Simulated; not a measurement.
Li2Te:
```
CELL_PARAMETERS angstrom
      0.00000     3.22216     3.22216
      3.22216     0.00000     3.22216
      3.22216     3.22216     0.00000
ATOMIC_POSITIONS crystal
  Li 0.25000 0.25000 0.25000
  Li 0.75000 0.75000 0.75000
  Te 0.00000 0.00000 0.00000
```

Relaxed with PBEsol (plane waves, PAW). Indices refer to the conventional cell of Fm-3m, a = b = c = 6.4443 Å, α = β = γ = 90.00°.

### Question
Simulate the powder diffraction pattern (Cu Kα, λ = 1.54184 Å; lines above 1 %) up to 2θ = 90°.

### Answer
Simulated powder pattern, Cu Kα, λ = 1.54184 Å (kinematic, ideal powder, no thermal factors, no anomalous dispersion; the 30 strongest lines at most, above 1 %, up to 2θ = 90°):

```
2θ (°)  d (Å)  I/Imax (%)          hkl
------  -----  ----------  -----------
23.92   3.721         100        (111)
27.69   3.222          43        (200)
39.55   2.278          46        (220)
46.75   1.943          49        (311)
48.96   1.860          12        (222)
57.18   1.611         7.8        (400)
62.86   1.478          20        (331)
64.69   1.441          15        (420)
71.75   1.315          16        (422)
76.87   1.240          15  (511)+(333)
85.18   1.139         5.0        (440)
```

The cell was relaxed with PBEsol under the symmetry of its start; of distortions, only those at the zone centre were tested. Scalar-relativistic: spin–orbit coupling is off unless named, which matters more the heavier the elements.

Potentials: the later of the program's two PAW sets.
